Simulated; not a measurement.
A relaxed structure of SiC. Space group Fm-3m (No. 225), rock salt type. Method: PBEsol (plane waves to 420 eV, PAW, scalar-relativistic).

Space group Fm-3m (No. 225); a = b = c = 4.034 Å, α = β = γ = 90.00°

```csv
atom,site,symmetry,x,y,z
Si,4b,m-3m,0.5000,0.5000,0.5000
C,4a,m-3m,0.0000,0.0000,0.0000
```
(The calculation used a cell of 2 atoms; values per cell refer to that cell.)

```json
{
  "volume_per_atom": "8.20 Å³",
  "band_gap": "zero (metallic)",
  "Density of states at the Fermi level": "about 0.14 states/eV/atom (0.05 eV Fermi–Dirac broadening, 20×20×20 k-mesh)",
  "shortest_distances": "C–Si 2.02 Å; Si–Si 2.85 Å; C–C 2.85 Å",
  "k-mesh": "20×20×20"
}
```

Band energies at high-symmetry points (eV from the Fermi level; labels of this space group; no spin-orbit coupling), from −5 eV up to 2.1 eV:

```csv
point,energies
Γ,0.05 0.05 0.05
X,-4.32 -4.32 -0.82
U,-3.48 1.25
K,-3.48 1.25
L,-1.04 -1.04
W,–
```

No spin polarisation in the result.

The run could not lose the symmetry of its start.

The relaxed structure has the type that SiC is known to take under pressure; here it was relaxed at zero pressure, from a generated start.
